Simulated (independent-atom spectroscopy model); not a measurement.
Simulated: angle-resolved photoelectron peak ratio of a uniform film on a substrate, with effective attenuation lengths from TPP-2M inelastic mean free paths (nominal band gaps) corrected for elastic scattering by the single-scattering albedo, Dirac-Hartree-Slater cross sections, magic-angle geometry in the dipole approximation. Angles are from the surface normal. Film SiC (2.98 g/cm³) on MgO (3.58 g/cm³), photon energy 1253.6 eV, peaks C 1s (film) and O 1s (substrate).

Attenuation lengths: 1.97 nm for the film peak in the film, 1.54 nm for the substrate peak in the film and 1.59 nm in the substrate.

Q: The model is R = R∞·[1 − exp(−d/(L_f cos θ))]/exp(−d/(L_s cos θ)), with L_f and L_s the lengths of the film and substrate peaks in the film, and R∞ = 0.3609 the ratio of the two bulk signals. How thick is the film?

| emission angle (°) | film/substrate ratio |
| --- | --- |
| 0 | 0.0689 |
| 10 | 0.0701 |
| 20 | 0.0740 |
| 30 | 0.0812 |
| 40 | 0.0937 |
| 45 | 0.103 |
| 50 | 0.116 |
| 55 | 0.133 |

A: d = 0.33 nm. At normal emission 1 − exp(−d/L_f) = 0.154 and exp(−d/L_s) = 0.807, which gives R ≈ 0.0689.
